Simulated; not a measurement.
AlN:
```xyz
2
Lattice="0.0000 2.0353 2.0353 2.0353 0.0000 2.0353 2.0353 2.0353 0.0000" Properties=species:S:1:pos:R:3 pbc="T T T"
Al     0.0000     0.0000     0.0000
N      2.0353     2.0353     2.0353
```

Relaxed with PBE. Special points in fractions of this cell's reciprocal vectors: Γ (0.000, 0.000, 0.000); X (0.500, 0.000, 0.500); U (0.625, 0.250, 0.625); K (0.375, 0.375, 0.750); L (0.500, 0.500, 0.500); W (0.500, 0.250, 0.750).

Problem. List the band energies nearest the valence-band maximum at these points for plane-wave PAW PBE.

Solution. In eV from the valence-band maximum; about four levels below and three above (degenerate sets whole), none deeper than 8.9 eV; … stands for higher levels left out; points with the same levels are listed once.

```tsv
k	below	above
Γ	0.00 0.00 0.00	5.38 …
X	-7.24 -2.74 -2.74	4.44 5.32 13.81
U	-6.39 -5.36 -2.25	5.74 9.13 12.60
L	-8.17 -1.05 -1.05	6.02 10.87 10.87
W	-5.58 -5.58 -3.85	7.90 10.59 10.59
```

Space group Fm-3m (rock salt). This is a known high-pressure phase of the composition, computed here at zero pressure and temperature. The PBE relaxation kept the symmetry of its start; phonons on a q-mesh show no instability.

Potentials: the later of the program's two PAW sets.
